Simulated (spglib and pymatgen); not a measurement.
Simulated powder pattern, Cu Kα1, λ = 1.54056 Å (kinematic, ideal powder, no thermal factors, no anomalous dispersion; the 14 strongest lines at most, above 1 %, up to 2θ = 90°):

| 2θ (°) | I/Imax (%) |
|---|---|
| 28.22 | 100 |
| 46.92 | 67 |
| 55.65 | 39 |
| 68.52 | 10 |
| 75.68 | 16 |
| 87.18 | 22 |

**Question.** Pick the candidate that matches the pattern.
(A) AlCo, Pm-3m (No. 221), a = b = c = 2.8194 Å, α = β = γ = 90.00°
(B) AlP, F-43m (No. 216), a = b = c = 5.4730 Å, α = β = γ = 90.00°
(C) MoP, P-6m2 (No. 187), a = b = 3.2348 Å, c = 3.1823 Å, α = β = 90.00°, γ = 120.00°
(D) AlRu, Pm-3m (No. 221), a = b = c = 2.9825 Å, α = β = γ = 90.00°

**Answer.** B, AlP, F-43m (No. 216), a = b = c = 5.4730 Å, α = β = γ = 90.00°

Other candidates: AlRu, DFT-relaxed, Materials Project mp-542569; MoP, DFT-relaxed, Materials Project mp-219; AlCo, DFT-relaxed, Materials Project mp-284.

The structure is the DFT-relaxed one (GGA, GGA+U or r2SCAN) of Materials Project entry mp-1550. By spglib and pymatgen, symprec 0.01 Å.
